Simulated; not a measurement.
Polymorphs of AcP

Computed with an electronic-structure code (plane waves, PAW, 600 eV cutoff): PBEsol, scalar-relativistic, spin polarisation where moments were expected, Gaussian smearing of 0.05 eV.

7 relaxed cells of AcP are compared, each from another structure type and at zero pressure. Energies are at 0 K and, with meshes that differ between cells, good to about 5 meV/atom.

**Question.** Rank these starts by the energy of their relaxed cells, lowest first (meV/atom above the lowest).
A. CsCl-type
B. NiAs-type
C. antiNiAs
D. zincblende
E. PtS-type
F. wurtzite
G. rocksalt

**Answer.** G (0), C (78), B (209), F (250), A (304), D (492), E (931).

| start | final group | ΔE (meV/atom) | V (Å³/atom) | gap (eV) | B0 (GPa) | unlike neighbours of Ac | their mean distance (Å) |
| --- | --- | --- | --- | --- | --- | --- | --- |
| rocksalt | Fm-3m | 0 | 30.12 | ≈0 (semimetal) | 71 | 6 | 3.11 |
| antiNiAs | P6_3/mmc | 78 | 29.54 | semimetal (overlap 0.3) | 69 | 6 | 3.09 |
| NiAs-type | P6_3/mmc | 209 | 30.62 | ≈0 (semimetal) | 62 | 6 | 3.13 |
| wurtzite | P6_3/mmc | 250 | 36.39 | 0.30 | – | 5 | 3.04 |
| CsCl-type‡ | Pm-3m | 304 | 25.61 | semimetal (overlap 0.5) | 72 | 8 | 3.22 |
| zincblende | F-43m | 492 | 39.07 | 1.19 | 45 | 4 | 2.94 |
| PtS-type | P4_2/mmc | 931 | 38.23 | metal | 45 | 4 | 2.98 |

Unlike neighbours are counted within 20 % of the shortest unlike distance from the first Ac site.

The lowest is the rocksalt start (final group Fm-3m), 78 meV/atom under the antiNiAs start (final group P6_3/mmc); for scale, kT at 300 K is 26 meV. The bonds lengthen as the coordination of Ac rises (2.96 Å with 4 neighbours, a mean of 2 cells, 3.04 Å with 5 neighbours, 3.11 Å with 6 neighbours, a mean of 3 cells, 3.22 Å with 8 neighbours), since the same electrons are shared among more bonds, and yet the volume falls (38.7, 36.4, 30.1, 25.6 Å³/atom), because higher coordination packs the atoms more densely. Some starts (wurtzite to h-MgO-type) relaxed away from their type, so their rows describe the final cell. The structure decides whether a gap opens: wurtzite (0.30 eV), zincblende (1.19 eV) have one, while PtS-type comes out metallic.

The candidates were built on structure types; other structures may lie lower still. ‡ The elastic check found it unstable, so the cell may be held only by its symmetry; for metals the mesh of that check is too coarse to be sure. No mark: no distortion tried lowers the energy by 0.5 meV/atom or more (2 in metals), or none was tried. The heavy elements are treated without spin–orbit coupling. The PAW datasets are PBE ones. Semimetal marks a closed-shell electron count whose filled and empty bands touch or overlap (in eV, over the k-mesh); semilocal functionals overstate such overlaps, so the smaller ones may in fact be gaps. The gaps are differences of one-electron levels.

All runs used the PAW datasets of the set soft_2.

Wall time of the runs, where recorded: PBEsol single point (19 runs, 2 to 4 atoms), 0.94 s to 1.8 min each; PBEsol fixed-volume relaxation (12 runs, 4 atoms), 15 to 39 s each. They ran on 4 threads of Arm Neoverse V1 or Intel Xeon Platinum 8559C (Emerald Rapids), where recorded. Each time covers all that its run computed. Some hosts were shared with other jobs. The program was a development build.
